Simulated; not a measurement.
With the unnamed program at the PBEsol level (PAW), ZnS in the hexagonal phase (P6_3mc; Pearson symbol hP40) relaxes to a = 3.787 Å, c = 61.865 Å. Zn on 2a has 4 nearest neighbours from 2.32 Å (tetrahedral); Zn on 2b has 4 nearest neighbours from 2.32 Å (tetrahedral); Zn on 2b has 4 nearest neighbours from 2.32 Å (tetrahedral); Zn on 2b has 4 nearest neighbours from 2.32 Å (tetrahedral). Against the elements it lies at -0.82 eV/atom, with no fitted shifts.

The Kohn–Sham gap is 2.09 eV (direct). The valence maximum lies at Γ and the conduction minimum at Γ. HSE06 on the same cell gives 3.47 eV. Electrons at the band edge weigh 0.17 mₑ (isotropic).

An equation-of-state fit gives a bulk modulus of 78.9 GPa.

The first step of the workflow began from a Materials Project structure, measured or hypothetical. Its sites differ from those of the usual phase in this space group: another stacking or structure type. The PBEsol relaxation kept the symmetry of its start; whether a distortion lowers the energy is not shown. The references are the lowest solids computed at this level, not always the standard phases.

Potentials: the later of the program's two PAW sets.
